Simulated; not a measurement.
TaGeO$_{3}$:
```yaml
crystal:
  lattice:
    - [4.07601, 0.00000, 0.00000]
    - [0.00000, 4.07601, 0.00000]
    - [0.00000, 0.00000, 3.93416]
  atoms:
    - { symbol: Ta, position: [0.50000, 0.50000, 0.52194] }
    - { symbol: Ge, position: [0.00000, 0.00000, 0.20352] }
    - { symbol: O, position: [0.00000, 0.50000, 0.47895] }
    - { symbol: O, position: [0.50000, 0.00000, 0.47895] }
    - { symbol: O, position: [0.50000, 0.50000, 0.00683] }
```

Relaxed with r²SCAN.

**Question.** Map the valence electron density (e/Å³), cut off at 3 on the plane through (0.500, 0.500, 0.522) spanned by u = [0, 0, 1] and v = [1, 1, 0] in lattice vectors, from r²SCAN in a plane-wave PAW code.

**Answer.** x is the fraction of u, y of v (the angle between them is 90°; rows are the nearest grid lines); atoms in the plane: Ta at (0.00, 0.00), Ge at (0.68, 0.50), O at (0.48, 0.00).
```
|999953499999952259999|
|999942489999942249999|
|997311124564311113799|
|543100011221100001345|
|111000000000000000111|
|000000000000000000000|
|000000000000000000000|
|000000000000000000000|
|000000000000111100000|
|000000000011233211000|
|000000000127999992100|
|000000000139999994100|
|000000000139999994100|
|000000000127999992100|
|000000000011233211000|
|000000000000111100000|
|000000000000000000000|
|000000000000000000000|
|000000000000000000000|
|111000000000000000111|
|543100011221100001345|
|997311124564311113799|
|999942489999942249999|
|999953499999952259999|
```
Scale: ten equal steps from 0.043 (start of '0') to 3.00 (end of '9'), in the order '0123456789'; x runs from 0.000 to 1.00, y from 0.000 (bottom) to 1.00 (top).

The density is the valence pseudo-density with augmentation charge, so density and ELF within about 1 Å of a nucleus are not all-electron values.

Space group P4mm. The start of the workflow was typed in or built on a structure type; neither database checked (COD, Materials Project) lists it. Its standing as an ambient phase is unchecked. The r²SCAN relaxation kept the symmetry of its start; its stability against distortions is not shown here. No spin polarisation was allowed. Spin–orbit coupling is left out wherever it is not named.

Potentials: the earlier of the program's two PAW sets. The files were generated under PBE; for other functionals the program regenerates the frozen cores, and for LDA and PBEsol the local potential too.
